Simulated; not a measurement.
An input for a plane-wave PAW code:

```yaml
crystal:
  lattice:
    - [4.693292029, 0.0, 0.0]
    - [0.0, 4.693292029, 0.0]
    - [0.0, 0.0, 4.693292029]
  atoms:
    - { symbol: Pa, position: [0.0, 0.0, 0.0], spin: 1.36 }
    - { symbol: Mg, position: [0.0, 0.5, 0.5] }
    - { symbol: Mg, position: [0.5, 0.5, 0.0] }
    - { symbol: Mg, position: [0.5, 0.0, 0.5] }
basis:
  ecutwfc: 420
  ecutrho_ratio: 4
kpoints:
  mp_grid: { grid: [6, 6, 6] }
hamiltonian:
  xc: pbe
  hubbard: { sites: [{ species: Pa, l: f, u_eff: 1.0 }] }
scf:
  occupations: { method: gaussian, width: 0.05 }
  lower_state_search: "off"
output:
  forces: true
  stress: true
  eigenvalues: true
  populations: true
  hubbard: { sites: [{ species: Pa, l: f }] }
  dos: { projected: true, de: 0.02 }
magnetization:
  spin_polarized: true
checkpoint:
  read: start.run
```

The folder start.run holds the converged state of an earlier run on the same cell; the run starts from that state's density and uses only the symmetry operations that the state has.

The structure was built from a prototype; whether the compound forms in it isn't claimed.

Predict the main results.

Pressure -0.3 GPa, gap on the mesh zero (metallic), site spin moments Pa 1.34; Mg 0.10 μB (PBE+U, scalar-relativistic).

What the program printed, in part:

```
Mg: projections on atomic orbitals take those of the free atom [He] 2s2 2p6 3s2, of charge +0.00 (hamiltonian.pseudopotentials.projection_atoms); the dataset's partial waves leave at most 2.0e-8 of an orbital's norm unspanned inside its sphere
band count auto-derived: 31, from the close of a first SCF at 27 (N_el = 43.0; filled up to band 22; 27 by the electrons, moments and atoms)
Pseudopotentials: kind: paw
Pseudopotential: Pa, paw, valence charge 13, recommended cutoff 420 eV (normal), Pa.paw
Pseudopotential: Mg, paw, valence charge 10, recommended cutoff 420 eV (normal), Mg.paw
Crystal: 4 atoms, lattice volume = 103.379 Å³
Basis set: ecut = 420 eV, 2007 PW (Γ), exchange–correlation on 64×64×64 points (8 copies of the dense FFT grid, shifted against one another)
Bands: 27, of which v1, the nominal top of the filled ones, is band 22 counted from 1 (21 counted from 0)
Symmetry: 48 space group operations
Space group: Pm-3m (ITA 221), of the structure as read, at distance tolerance 4.7e-5 Å
Magnetic group: BNS 221.92 (UNI 1594), of the structure as read, at distance tolerance 4.7e-5 Å
k-points: 20 of 216
Initial density: read from a saved state, or passed on in memory by an earlier SCF of this step, an earlier step, the calling program or the single point that the run made first
Starting moments: Σ|m| = 1.36 μB on 1 of 4 sites; this step starts from the density that it was given
Initial wavefunctions: pseudopotential atomic-orbital guess
Functional: x = pbe(κ = 0.804, μ = 0.21951), c = pbe(β = 0.06672)
iter 1 solved again at ethr=8.62e-4 eV; its pass at ethr=3.10e-3 eV (dr2=3.71e-1 eV) is discarded
```

SCF trace (energy estimate counted from the last row; the run made several SCF loops, for ionic steps, more bands or searches for a lower state, numbered loop.iteration):
| iteration | ΔE (eV) | density residual (eV) | M (μB) |
| --- | --- | --- | --- |
| 1.1 | -0.037 | 3.69e-1 | 2.212 |
| 1.2 | -0.005 | 5.62e-2 | 2.181 |
| 1.3 | 9.9e-04 | 1.46e-3 | 2.180 |
| 1.4 | -5.1e-04 | 3.61e-3 | 2.205 |
| 1.5 | 1.0e-06 | 5.36e-5 | 2.211 |
| 1.6 | -8.0e-06 | 4.62e-5 | 2.215 |
| 1.7 | -1.0e-06 | 7.03e-6 | 2.215 |
| 1.8 | 0.000 | 8.05e-7 | 2.215 |
| 1.9 | 0.000 | 1.76e-8 | 2.215 |
| 2.1 | 0.000 | 1.74e-8 | 2.215 |
| 2.2 | 0.000 | 4.91e-9 | 2.215 |

```
SCF 2 converged in 2 iterations: F = -19417.340387 eV  dr2 = 4.91e-9
SCF converged after 11 iterations (9 of them on 27 bands)
Magnetization: 2.2152 μB (22.6076 up, 20.3924 down)
Absolute magnetization: 2.2582 μB (∫|ρ↑−ρ↓|, with the PAW one-centre terms)
Per-site moments (μB) at R_I (Å): [(1.33614, 1.36895), (0.09839, 1.36895), (0.09839, 1.36895), (0.09839, 1.36895)]
Free energy (F): -19417.340387 eV
E sigma→0 (E₀):  -19417.338768 eV
Entropy (-TS):   -0.003238 eV (-0.810 meV/atom)
Fermi energy:    8.198941 eV
--- Forces (eV/Å), atoms counted from 1 ---
  atom   1  Pa     0.00000000     0.00000000     0.00000000
  atom   2  Mg     0.00000000     0.00000000     0.00000000
  atom   3  Mg     0.00000000     0.00000000     0.00000000
  atom   4  Mg     0.00000000     0.00000000     0.00000000
--- Stress (GPa, compression-positive) ---
       -0.301504       0.000000       0.000000
        0.000000      -0.301504       0.000000
        0.000000       0.000000      -0.301504
  P = ⅓ Tr σ = -0.3015 GPa (-3.015 kbar)
--- Löwdin populations: 4 sites ---
  site symbol       q [e]    m [muB]
     0     Pa     15.0623     2.0726
     1     Mg      9.0549    -0.0033
     2     Mg      9.0549    -0.0033
     3     Mg      9.0549    -0.0033
--- Occupation matrices: 1 shell (run DFT+U table (all-electron-ortho-atomic); ε = 3.02e-3) ---
  Pa0 f_5F up     Tr n = 1.3069  λ = 0.025 0.025 0.025 0.090 0.090 0.090 0.962
  Pa0 f_5F dn     Tr n = 0.1259  λ = 0.015 0.015 0.015 0.019 0.019 0.019 0.023
```

Open d and f shells can converge to several self-consistent states; this is the one that the run reached. For elements this heavy, spin–orbit coupling would shift levels and gaps; it isn't included here. Site moments are of spin, integrated over atomic spheres. The moments were started parallel, and the real magnetic order may be another.

Run times: of two timed runs behind this (inputs of 4 atoms), the shorter took 13 s of wall time and the longer 52 s, on 2 threads (processor not recorded). Among them: PBE+U single point, 13 s. The program was a development build.
